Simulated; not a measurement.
Ge$_{2}$H:
```
CELL_PARAMETERS angstrom
      4.06645     0.00000     0.00000
     -2.03323     3.52165     0.00000
      0.00000     0.00000    41.00000
ATOMIC_POSITIONS crystal
  Ge 0.66667 0.33333 0.45067
  Ge 0.00000 0.00000 0.46987
  Ge 0.00000 0.00000 0.53013
  Ge 0.33333 0.66667 0.54933
  H  0.66667 0.33333 0.41268
  H  0.33333 0.66667 0.58732
```
Free-standing layer in the xy plane with vacuum along z and no interaction between images.

Relaxed with PBE. Special points in fractions of this cell's reciprocal vectors: Γ (0.000, 0.000, 0.000); M (0.500, 0.000, 0.000); K (0.333, 0.333, 0.000).

### Question
List the band energies nearest the valence-band maximum at these points for the unnamed program at the PBE with spin–orbit coupling level (PAW).

### Answer
In eV from the valence-band maximum; about four levels below and three above (degenerate sets whole), none deeper than 8.9 eV; points with the same levels are listed once.

| k | below | above |
|---|---|---|
| Γ | -0.18 -0.18 0.00 0.00 | 0.50 0.50 0.71 0.71 |
| M | -2.19 -2.19 -1.49 -1.49 | 1.37 1.37 1.41 1.41 |
| K | -3.13 -3.13 -2.20 -2.20 | 2.94 2.94 3.14 3.14 3.14 3.14 |

Space group P-3m1 (diamond (111) sheet of 2 bilayers). The layer was typed in or built on a layer type; whether it exists free-standing was not checked. The PBE relaxation kept the symmetry of its start; its stability against distortions is not shown here.

Potentials: the later of the program's two PAW sets.
